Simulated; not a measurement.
V (bcc (W type)), relaxed and computed with several functionals (plane waves, PAW). Much of their spread follows the volume that each gives.

| functional | V (Å³/atom) | K_Hill (GPa) |
|---|---|---|
| r²SCAN+D4 | 13.20 | 196 |
| PBE | 13.45 | ? |
| LDA | 12.52 | 210 |
| PBE+D3(BJ) | 12.84 | 199 |

Fit a straight line to ln K against ln V and predict the withheld value.

Least squares on the 3 shown rows: ln K = -1.29 × ln V + (8.600), with a scatter of 1 %. For PBE this gives 190. The run itself gave 183, outside the scatter: the line misses something about this case.

Began spin-polarised and lost the moments: V, bcc (W type) with r²SCAN+D4; V, bcc (W type) with PBE; V, bcc (W type) with LDA; V, bcc (W type) with PBE+D3(BJ). All cells were relaxed under the symmetry of their starts (and spin orders); stability against distortions was not tested throughout.

Potentials: the earlier of the program's two PAW sets. The files were generated under PBE; for other functionals the program regenerates the frozen cores, and for LDA and PBEsol the local potential too.

The program is a plane-wave DFT code.
